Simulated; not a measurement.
A: Hf₃N₄ (space group I-43d), a = b = c = 6.734 Å, α = β = γ = 90.00°
B: PbS (rock salt), a = b = c = 6.0091 Å, α = β = γ = 90.00°
C: hypothetical C (space group Pm-3n), a = b = c = 3.8768 Å, α = β = γ = 90.00°

Scan: energy against volume (even scaling of the relaxed cell, symmetry kept). One method and one kind of scan serve all of them; meshes and ranges differ. All were relaxed with their symmetry unable to fall. C was placed on the given prototype; in this space group it isn't among the measured cells at hand, so it is a hypothetical phase, unless it forms under other conditions; the measured ambient cells at hand have space group No. 194 or 225 or 227. Hf3N4 is run without spin polarisation. Spin-orbit coupling is left out. The relaxation of PbS began in Pnma and ended in this group.

Task: Put the candidates in order of bulk modulus (fitted), highest first, for PBE (plane waves to 420 eV, PAW, scalar-relativistic).

Result: A (198 GPa), C (149 GPa), B (52.7 GPa)

(A scan under strain: stresses follow from slopes of the energy per volume, elastic moduli from its curvatures.)
